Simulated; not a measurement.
MgAl$_{2}$C$_{2}$ in space group P-3m1 (No. 164; Mg on 1a, Al on 2d, C on 2d) under volume change, the unnamed program at the PBE level (PAW), shape and atoms relaxed at each volume.

```tsv
V (Å³/atom)	E − E(relaxed) (meV/atom)	P (GPa)
10.556	___	___
10.904	18.8	9.12
11.252	___	___
11.600	0.0	0.03
11.948	4.0	-3.59
12.296	15.2	-6.68
12.644	32.7	-9.33
```

Complete the blanks.


- 11.252, E − E(relaxed) (meV/atom): 4.5
- 11.252, P (GPa): 4.23
- 10.556, E − E(relaxed) (meV/atom): 44.6
- 10.556, P (GPa): 14.79

What does a third-order Birch–Murnaghan fit give for V₀, B₀ and B′?

V₀ = 11.60 Å³/atom, B₀ = 129 GPa, B′ = 4.0.

The first step of the workflow began from a Materials Project structure, measured or hypothetical; the Crystallography Open Database copy checked does not list it. Whether it is the stable phase at ambient conditions was not checked. Symmetry was held in the PBE relaxation; whether a distortion lowers the energy is not shown.

Potentials: the later of the program's two PAW sets.
